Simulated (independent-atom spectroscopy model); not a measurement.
X-ray reflectivity of MoSe₂ / SiC / Rh / Al₂O₃ / GaAs

Model calculation of the specular X-ray reflectivity by Parratt recursion with Névot-Croce roughness and Henke factors; no beam divergence or background; θ is the grazing angle of incidence, not 2θ. Photon energy 10000 eV; layers from the top.

```tsv
layer	density (g/cm³)	thickness (nm)	roughness of its top (nm)
MoSe₂	6.57	21.9	0.51
SiC	2.93	1.61	0.33
Rh	11.97	3.23	0.31
Al₂O₃	3.84	16.9	0.86
GaAs	5.32	substrate	0.93
```

```
θ (°)  log₁₀ R
 0.07    -0.01
 0.09    -0.01
 0.11    -0.01
 0.13    -0.02
 0.15    -0.02
 0.17    -0.02
 0.19    -0.03
 0.21    -0.03
 0.23    -0.04
 0.25    -0.06
 0.27    -0.12
 0.29    -0.57
 0.31    -0.82
 0.33    -0.60
 0.35    -0.94
 0.37    -2.34
 0.39    -1.26
 0.41    -0.93
 0.43    -0.99
 0.45    -1.35
 0.47    -2.01
 0.49    -1.73
 0.51    -1.38
 0.53    -1.29
 0.55    -1.38
 0.57    -1.68
 0.59    -2.08
 0.61    -1.98
 0.63    -1.73
 0.65    -1.64
 0.67    -1.71
 0.69    -1.92
 0.71    -2.28
 0.73    -2.49
 0.75    -2.26
 0.77    -2.08
 0.79    -2.05
 0.81    -2.17
 0.83    -2.43
 0.85    -2.84
```

The reflectivity stays below one half from 0.29° on. Away from its ends the grid shows 5 minima deeper than 0.02 in log₁₀ R, and log₁₀ R is -2.8 at 0.85°.
